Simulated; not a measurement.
Ce (fcc (Cu type), Fm-3m) under volume change, DFT-PBE+D3(BJ) with PAW potentials, scaled uniformly.

```tsv
V (Å³/atom)	E − E(relaxed) (meV/atom)	P (GPa)
22.035	(withheld)	(withheld)
22.762	14.4	3.39
23.488	(withheld)	(withheld)
24.215	0.0	0.00
24.941	3.0	-1.29
25.667	11.4	-2.38
26.394	24.4	-3.32
```

### Question
Complete the blanks.

### Answer

- 22.035, E − E(relaxed) (meV/atom): 34.7
- 22.035, P (GPa): 5.61
- 23.488, E − E(relaxed) (meV/atom): 3.4
- 23.488, P (GPa): 1.54

### Question
What does a third-order Birch–Murnaghan fit give for V₀, B₀ and B′?

### Answer
V₀ = 24.21 Å³/atom, B₀ = 47.3 GPa, B′ = 4.8.

Symmetry was held in the PBE+D3(BJ) relaxation. The workflow began spin-polarised and lost its moments. The volume lies over 15 % below that of the usual cell of this phase: another minimum, or an error of the functional. The 4f shell is in the valence. No Hubbard U is applied. The pairwise dispersion correction was not fitted to metals. Spin–orbit coupling is left out wherever it is not named.

Potentials: the later of the program's two PAW sets.
